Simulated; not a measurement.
Crystals of one structure type (zinc blende) and one family of elements, relaxed and computed with an electronic-structure code at the LDA level (PAW).

```tsv
crystal	V (Å³/atom)	highest Γ mode, no LO–TO term (cm⁻¹)
BN	5.73	1067
GaN	11.05	?
BP	11.32	821
AlP	20.06	440
InP	24.72	304
```

Task: Fit a straight line to ln ω against ln V and predict the withheld value.

Result: Least squares on the 4 shown rows: ln ω = -0.84 × ln V + (8.551), with a scatter of 14 %. For GaN this gives 687. The run itself gave 553, outside the scatter: the line misses something about this case.

All cells were relaxed under the symmetry of their starts (and spin orders); stability against distortions was not tested throughout. Scalar-relativistic: spin–orbit coupling is off unless named, which matters more the heavier the elements.

Potentials: the earlier of the program's two PAW sets. The files were generated under PBE; for other functionals the program regenerates the frozen cores, and for LDA and PBEsol the local potential too.
